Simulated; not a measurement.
ZrO₂ (space group Pnma)

```yaml
crystal:
  lattice:
    - [7.58045, 0.00000, 0.00000]
    - [0.00000, 3.39862, 0.00000]
    - [0.00000, 0.00000, 5.34845]
  atoms:
    - { symbol: Zr, position: [0.83070, 0.25000, 0.14527] }
    - { symbol: Zr, position: [0.16930, 0.75000, 0.85473] }
    - { symbol: Zr, position: [0.66930, 0.75000, 0.64527] }
    - { symbol: Zr, position: [0.33070, 0.25000, 0.35473] }
    - { symbol: O, position: [0.11057, 0.25000, 0.10707] }
    - { symbol: O, position: [0.88943, 0.75000, 0.89293] }
    - { symbol: O, position: [0.38943, 0.75000, 0.60707] }
    - { symbol: O, position: [0.61057, 0.25000, 0.39293] }
    - { symbol: O, position: [0.35855, 0.75000, 0.12794] }
    - { symbol: O, position: [0.64145, 0.25000, 0.87206] }
    - { symbol: O, position: [0.14145, 0.25000, 0.62794] }
    - { symbol: O, position: [0.85855, 0.75000, 0.37206] }
```

The atoms are displaced by Q × the pattern below (from a DFPT mode at Γ, largest move 1; Q in Å), at fixed cell.

```json
[
 {"atom": "Zr1", "x": "0.021", "y": "0.000", "z": "0.084"},
 {"atom": "Zr2", "x": "-0.021", "y": "0.000", "z": "-0.084"},
 {"atom": "Zr3", "x": "-0.021", "y": "0.000", "z": "0.084"},
 {"atom": "Zr4", "x": "0.021", "y": "0.000", "z": "-0.084"},
 {"atom": "O5", "x": "0.720", "y": "0.000", "z": "-0.596"},
 {"atom": "O6", "x": "-0.720", "y": "0.000", "z": "0.596"},
 {"atom": "O7", "x": "-0.720", "y": "0.000", "z": "-0.596"},
 {"atom": "O8", "x": "0.720", "y": "0.000", "z": "0.596"},
 {"atom": "O9", "x": "-0.157", "y": "0.000", "z": "0.988"},
 {"atom": "O10", "x": "0.157", "y": "0.000", "z": "-0.988"},
 {"atom": "O11", "x": "0.157", "y": "0.000", "z": "0.988"},
 {"atom": "O12", "x": "-0.157", "y": "0.000", "z": "-0.988"}
]
```

Level of theory: LDA (plane waves to 420 eV, PAW, scalar-relativistic). k mesh 4×8×5 (Γ-centred), Fermi-Dirac smearing 0.05 eV. This structure of ZrO2 comes from the Materials Project and wasn't matched to a measured cell, so whether it has been observed is unchecked; the measured ambient cells at hand have space group No. 14 or 29 or 137 or 225. ZrO2 is run without spin polarisation. ZrO2 was relaxed with its symmetry unable to fall.

```json
[
 {"Q (Å)": "-0.280", "−dE/dQ from forces (eV/Å)": "36.824"},
 {"Q (Å)": "-0.233", "−dE/dQ from forces (eV/Å)": "30.148"},
 {"Q (Å)": "-0.187", "−dE/dQ from forces (eV/Å)": "23.785"},
 {"Q (Å)": "-0.140", "−dE/dQ from forces (eV/Å)": "17.666"},
 {"Q (Å)": "-0.093", "−dE/dQ from forces (eV/Å)": "11.719"},
 {"Q (Å)": "-0.047", "−dE/dQ from forces (eV/Å)": "5.862"},
 {"Q (Å)": "0.000", "−dE/dQ from forces (eV/Å)": "0.004"},
 {"Q (Å)": "0.047", "−dE/dQ from forces (eV/Å)": "-5.946"},
 {"Q (Å)": "0.093", "−dE/dQ from forces (eV/Å)": "-12.081"},
 {"Q (Å)": "0.140", "−dE/dQ from forces (eV/Å)": "-18.505"},
 {"Q (Å)": "0.187", "−dE/dQ from forces (eV/Å)": "-25.314"},
 {"Q (Å)": "0.233", "−dE/dQ from forces (eV/Å)": "-32.605"},
 {"Q (Å)": "0.280", "−dE/dQ from forces (eV/Å)": "-40.475"}
]
```

**Question.** What harmonic wavenumber does the curvature at Q = 0 give?

**Answer.** 529 cm⁻¹. E″ = 126.16 eV/Å², M = Σ mᵢ|uᵢ|² = 122.7 u, ν̃ = 521.5·√(|E″|/M).

(For displaced atoms, the force is minus the slope of the energy, and its curvature is a force constant, which sets phonon frequencies.)
